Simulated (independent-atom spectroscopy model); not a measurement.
Model calculation of the angle-resolved photoelectron peak ratio of a uniform film on a substrate, with effective attenuation lengths from TPP-2M inelastic mean free paths (nominal band gaps) corrected for elastic scattering by the single-scattering albedo, Dirac-Hartree-Slater cross sections, magic-angle geometry in the dipole approximation. Angles are from the surface normal. Film Co (8.16 g/cm³) on Si (2.33 g/cm³), photon energy 1486.7 eV, peaks Co 2p3/2 (film) and Si 2s (substrate).

Attenuation lengths: 0.944 nm for the film peak in the film, 1.63 nm for the substrate peak in the film and 2.75 nm in the substrate.

Question: The model is R = R∞·[1 − exp(−d/(L_f cos θ))]/exp(−d/(L_s cos θ)), with L_f and L_s the lengths of the film and substrate peaks in the film, and R∞ = 7.350 the ratio of the two bulk signals. How thick is the film?

```csv
emission angle (°),film/substrate ratio
0,84.7
10,88.0
20,99.5
30,125
40,181
45,237
```

Answer: d = 4.0 nm. At normal emission 1 − exp(−d/L_f) = 0.986 and exp(−d/L_s) = 0.0856, which gives R ≈ 84.7.
